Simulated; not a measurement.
Consider the following.

Zr:
```
CELL_PARAMETERS angstrom
      4.97146     0.00000     0.00000
     -2.48573     4.30541     0.00000
      0.00000     0.00000     3.10831
ATOMIC_POSITIONS crystal
  Zr 0.00000 0.00000 0.50000
  Zr 0.33333 0.66667 0.00000
  Zr 0.66667 0.33333 0.00000
```

This is the PBE+D3(BJ)-relaxed structure. Cartesian axes are those of the cell as given.

Problem. All from DFT-PBE+D3(BJ) with PAW potentials, unless another level is named. Estimate the bulk modulus (Birch–Murnaghan fit).

Solution. 101 GPa.

Problem. Next, the elastic constants (relaxed ions, GPa)?

Solution. C11 = 175, C12 = 79.3, C13 = 48.4, C33 = 209, C44 = 33.3.

Space group P6/mmm. This is a known high-pressure phase of the composition, computed here at zero pressure and temperature. The cell was relaxed with PBE+D3(BJ) under the symmetry of its start; whether a distortion lowers the energy is not shown. The run is not spin-polarised. The pairwise dispersion correction was not fitted to metals. As this level gives no gap, shear constants depend on the k-mesh and smearing (Fermi–Dirac, 0.1 eV here).

Potentials: the later of the program's two PAW sets.
